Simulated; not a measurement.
hypothetical WSe2 (rutile)

```yaml
crystal:
  lattice:
    - [6.15060, 0.00000, 0.00000]
    - [0.00000, 6.15060, 0.00000]
    - [0.00000, 0.00000, 3.31098]
  atoms:
    - { symbol: W, position: [0.50000, 0.50000, 0.50000] }
    - { symbol: W, position: [0.00000, 0.00000, 0.00000] }
    - { symbol: Se, position: [0.78463, 0.78463, 0.50000] }
    - { symbol: Se, position: [0.28463, 0.71537, 0.00000] }
    - { symbol: Se, position: [0.71537, 0.28463, 0.00000] }
    - { symbol: Se, position: [0.21537, 0.21537, 0.50000] }
```

The volume is varied about the relaxed value V₀ at fixed cell shape. The atoms relax within the cell's symmetry.

Method: PBEsol (plane waves to 420 eV, PAW, scalar-relativistic). k mesh 8×8×14 (Γ-centred), Fermi-Dirac smearing 0.05 eV. Compression counts positive. Spin-orbit coupling is left out, though W is heavy. WSe2 is run without spin polarisation. WSe2 was placed on the rutile prototype; in this space group it isn't among the measured cells at hand, so it is a hypothetical phase, unless it forms under other conditions; the measured ambient cells at hand have space group No. 194. WSe2 was relaxed with its symmetry unable to fall.

At one point of the scan the stress tensor (GPa) is:

```
   -9.7      0.0      0.0
    0.0     -9.7      0.0
    0.0      0.0     -7.8
```

### Question
Which point is it?
A. V/V₀ = 1.096
B. V/V₀ = 1.160
C. V/V₀ = 1.064
D. V/V₀ = 1.128

### Answer
A, V/V₀ = 1.096

(Under strain, the slope of the energy per volume gives the stress and its curvature an elastic modulus.)
